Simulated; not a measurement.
A starting guess for Nb:

```yaml
crystal:
  lattice:
    - [-1.65000, 1.65000, 1.65000]
    - [1.65000, -1.65000, 1.65000]
    - [1.65000, 1.65000, -1.65000]
  atoms:
    - { symbol: Nb, position: [0.00000, 0.00000, 0.00000] }
```

### Question
What pressure does plane-wave PAW LDA find here?

### Answer
-8.2 GPa.

### Question
Cell and atoms are relaxed under the start's symmetry. What changes?

### Answer
The volume shrinks by 4.7 % and the energy changes by -23 meV/atom; space group Im-3m. Structure at the end of this relaxation, on a 14×14×14 k-mesh:
```yaml
crystal:
  lattice:
    - [-1.62360, 1.62360, 1.62360]
    - [1.62360, -1.62360, 1.62360]
    - [1.62360, 1.62360, -1.62360]
  atoms:
    - { symbol: Nb, position: [0.00000, 0.00000, 0.00000] }
```

The cell was relaxed with LDA under the symmetry of its start. No spin polarisation was allowed.

Potentials: the later of the program's two PAW sets.
